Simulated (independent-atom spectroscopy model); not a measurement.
**X-ray reflectivity of WS₂ / ZrO₂ / CuO / CeO₂ / Si**

Calculated: specular X-ray reflectivity by Parratt recursion with Névot-Croce roughness and Henke factors; no beam divergence or background; θ is the grazing angle of incidence, not 2θ. Photon energy 8047.8 eV; layers from the top.

```
layer  density (g/cm³)  thickness (nm)  roughness of its top (nm)
  WS₂             7.32            4.68                        0.2
 ZrO₂             4.97            2.17                       0.12
  CuO             5.98            6.97                       0.71
 CeO₂             7.14            2.07                       0.69
   Si             2.33       substrate                       0.69
```

```tsv
θ (°)	log₁₀ R
0.1	-0.02
0.15	-0.03
0.2	-0.04
0.25	-0.07
0.3	-0.13
0.35	-0.34
0.4	-1.26
0.45	-1.43
0.5	-1.11
0.55	-1.27
0.6	-1.76
0.65	-2.39
0.7	-2.11
0.75	-1.95
0.8	-2.08
0.85	-2.51
0.9	-3.52
0.95	-3.44
1	-2.95
1.05	-2.95
1.1	-3.30
1.15	-3.88
1.2	-3.51
1.25	-3.18
1.3	-3.11
1.35	-3.24
1.4	-3.49
1.45	-3.67
1.5	-3.62
1.55	-3.57
1.6	-3.63
1.65	-3.83
1.7	-4.10
1.75	-4.23
1.8	-4.23
1.85	-4.27
1.9	-4.42
1.95	-4.60
2	-4.61
2.05	-4.51
2.1	-4.44
2.15	-4.45
2.2	-4.48
2.25	-4.48
2.3	-4.44
2.35	-4.43
2.4	-4.46
2.45	-4.54
2.5	-4.64
2.55	-4.72
2.6	-4.80
2.65	-4.90
2.7	-5.03
2.75	-5.20
2.8	-5.35
2.85	-5.43
2.9	-5.43
2.95	-5.40
3	-5.36
3.05	-5.31
```

The reflectivity stays below one half from 0.35° on. Away from its ends the grid shows 8 minima deeper than 0.02 in log₁₀ R, and log₁₀ R is -5.3 at 3.05°.
